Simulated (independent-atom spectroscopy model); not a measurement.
K₃GaF₆: X-ray fluorescence

Material: K₃GaF₆, density 3.073 g/cm³ (from a cell in the Crystallography Open Database). Calculated with the Sherman equation for a thick sample under monochromatic light: primary fluorescence only, ideal detector. Only a fixed set of main lines is modelled (Kα, Kβ; from Sc Lℓ, Lη, Lα, Lβ1-4,6,15, Lγ1-3; from Gd Mα and Mβ, which are rough), and Siegbahn partners within 80 eV are merged at their weighted mean. Lines under 1 keV or 0.3 % are left out.

Conditions: 12 keV photons, incidence 90°, take-off 30° from the surface.

```
energy (keV)  assignment  relative intensity  depth (μm)
       3.313     K Kα1,2                 3.7         4.9
       3.590     K Kβ1,3                0.52         6.0
       9.243    Ga Kα1,2               100.0          20
      10.263    Ga Kβ1,3                16.8          24
```

The depth is the 1/e sampling depth of each line in this geometry.

No peak is listed for F: its lines are not excited, lie outside the range or fall under the cut.
